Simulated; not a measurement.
**Is this Ge₂F₃ stable against decomposition?**

Theory: DFT PBE, scalar-relativistic, plane waves, PAW. Settings: cutoff 420 eV, Γ-centred meshes spaced at most about 0.3 Å⁻¹, and about 0.25 Å⁻¹ or finer for metals (2π included), Gaussian smearing. No spin polarisation.

The zero of energy is the elements' standard structures at the same level (F₂ as a molecule); no fitted shifts are applied.

All energies are static (0 K, no zero-point motion). No dispersion correction is applied, so the spacing and binding between layers, chains or molecules are poorly described (Ge2F3 R32, GeF2 P2_12_12_1). In Ge2F3 R32 an odd number of electrons in the primitive cell allows no gap without spin; a larger cell or a magnetic state could open one. A magnetic state wasn't ruled out in cells without spin, among them Ge2F3 R32.

The competitors are the elements and 5 reference phases of this chemical system (from databases or known types: Ge3F8, Ge5F12, Ge7F16, GeF2, GeF4), relaxed at the same level; other known phases may be missing.

The candidate was reached from: Ni3S2 type (R32).

```cif
data_structure
_symmetry_space_group_name_H-M 'R32:H'
_symmetry_Int_Tables_number 155
_cell_length_a 7.4906
_cell_length_b 7.4906
_cell_length_c 6.3191
_cell_angle_alpha 90.000
_cell_angle_beta 90.000
_cell_angle_gamma 120.000
_cell_volume 307.05
loop_
_atom_site_label
_atom_site_type_symbol
_atom_site_symmetry_multiplicity
_atom_site_Wyckoff_symbol
_atom_site_fract_x
_atom_site_fract_y
_atom_site_fract_z
_atom_site_occupancy
Ge1 Ge 6 c 0.00000 0.00000 0.26552 1
F1 F 9 e 0.00000 0.80990 0.50000 1
```

Q: Where does it stand against these competitors?

A: Not stable. Its formation energy is -1.409 eV/atom. The lowest competing mixture at this composition is this:

| phase | space group | source | share of atoms | ΔE_f (eV/atom) |
| --- | --- | --- | --- | --- |
| Ge | - | element | 0.1000 | -0.0032 |
| GeF2 | P2_12_12_1 (No. 19) | COD | 0.9000 | -2.095 |

The lowest database cell of Ge (-0.0032) lies slightly below the reference, hence the non-zero entry.

The mixture lies at -1.886 eV/atom, and the candidate lies 0.48 eV/atom above it. The candidate matches no cell in the subsets of the Crystallography Open Database and the Materials Project at hand. A phase this far over the hull is unlikely to be made.
